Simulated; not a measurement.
TaC (rock salt, Fm-3m) under volume change, the unnamed program at the PBEsol level (PAW), scaled uniformly.

```
V (Å³/atom)  E − E(relaxed) (meV/atom)  P (GPa)
-----------  -------------------------  -------
9.953                            112.3    39.62
10.281                            47.2    24.31
10.609                            11.2    11.22
10.937                             0.0     0.02
11.266                            10.0    -9.56
11.594                             [?]      [?]
11.922                             [?]      [?]
```

Problem. Fill in the missing entries.

Solution. 
- 11.594, E − E(relaxed) (meV/atom): 38.2
- 11.594, P (GPa): -17.77
- 11.922, E − E(relaxed) (meV/atom): 82.0
- 11.922, P (GPa): -24.78

Problem. What does a third-order Birch–Murnaghan fit give for V₀, B₀ and B′?

Solution. V₀ = 10.94 Å³/atom, B₀ = 345 GPa, B′ = 4.2.

The cell was relaxed with PBEsol under the symmetry of its start. The run is not spin-polarised. Scalar-relativistic: spin–orbit coupling is off unless named, which matters more the heavier the elements.

Potentials: the earlier of the program's two PAW sets. The files were generated under PBE; for other functionals the program regenerates the frozen cores, and for LDA and PBEsol the local potential too.
